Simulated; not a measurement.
SiMo3 in space group Fm-3m (No. 225; Si on 4a, Mo on 4b, Mo on 8c) under volume change, DFT-PBEsol with PAW potentials, scaled uniformly.

```tsv
V (Å³/atom)	E − E(relaxed) (meV/atom)	P (GPa)
13.164	111.1	29.64
13.598	46.7	18.19
14.032	11.1	8.39
14.466	0.0	0.00
14.900	10.0	-7.17
15.334	37.9	-13.28
15.767	81.1	-18.50
```

What does a third-order Birch–Murnaghan fit give for V₀, B₀ and B′?

V₀ = 14.47 Å³/atom, B₀ = 258 GPa, B′ = 4.2.

The cell is a constructed one: a structure type filled with these elements; neither database checked (COD, Materials Project) lists it. COD files the formula under space group No. 223. Its standing as an ambient phase is unchecked. The cell was relaxed with PBEsol under the symmetry of its start; whether a distortion lowers the energy is not shown. The run is not spin-polarised.

Potentials: the earlier of the program's two PAW sets. The files were generated under PBE; for other functionals the program regenerates the frozen cores, and for LDA and PBEsol the local potential too.
